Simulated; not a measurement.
Ba: from a starting cell to a relaxed one

The start is a generated cell, Ba placed in the AFLOW prototype A_hP6_194_h (as in C). The cell and all atomic positions are relaxed at zero pressure with r2SCAN (plane waves to 500 eV, PAW, scalar-relativistic). First-step values are on the input's coarse k-mesh.

Input (later rounds restart from its end on a renewed k-mesh):
Input:
```yaml
crystal:
  lattice:
    - [9.1669275, 0, 0]
    - [-4.5834637, 7.9387921, 0]
    - [0, 0, 5.2149993]
  atoms:
    - { symbol: Ba, position: [0.44799, 0.89598, 0.25] }
    - { symbol: Ba, position: [0.55201, 0.44799, 0.75] }
    - { symbol: Ba, position: [0.10402, 0.55201, 0.25] }
    - { symbol: Ba, position: [0.55201, 0.10402, 0.75] }
    - { symbol: Ba, position: [0.44799, 0.55201, 0.25] }
    - { symbol: Ba, position: [0.89598, 0.44799, 0.75] }
basis: { ecutwfc: 500, ecutrho_ratio: 4, xc_grid: 4, fft_grid_basis: typed }
kpoints: { mp_grid: { grid: [4, 4, 6] } }
hamiltonian:
  xc: r2scan
  dispersion: none
  pseudopotentials: { paw: { folder: ./paw }, kind: paw }
scf: { occupations: { method: fermi_dirac, width: 0.05 } }
relax: { f_tol: 0.01, max_steps: 100, cell: { stress_tol: 0.02 } }
output: { forces: true, stress: true }
```

Problem. What symmetry does the relaxed structure have?

Solution. The space group goes from P6₃/mmc (No. 194) to P6/mmm (No. 191), with 3 atoms in the primitive cell.

Problem. What band gap does the relaxed structure have at this level?

Solution. No gap (metallic).

Problem. What does it relax into? Give the structure.

Solution. 
```cif
data_Ba3
_chemical_formula_sum 'Ba3'
_space_group_name_H-M_alt 'P6/mmm'
_space_group_IT_number 191
_space_group_name_Hall '-P 6 2'
_cell_length_a 8.22258
_cell_length_b 8.22258
_cell_length_c 3.97914
_cell_angle_alpha 90.000
_cell_angle_beta 90.000
_cell_angle_gamma 120.000
loop_
_atom_site_label
_atom_site_type_symbol
_atom_site_symmetry_multiplicity
_atom_site_Wyckoff_symbol
_atom_site_fract_x
_atom_site_fract_y
_atom_site_fract_z
_atom_site_occupancy
Ba1 Ba 3 g 0.50000 0.50000 0.50000 1
```

Final values are on a 7×7×12 k-mesh of the relaxed cell. No spin polarisation in the result.

The run could not lose the symmetry of its start, so the end can be a saddle point.

The relaxed structure here is a generated cell of Ba: the first start was made by placing the elements on the sites of a structure type, and the end was not matched to a known phase here, so it may be hypothetical. Known forms of Ba include space group No. 229.
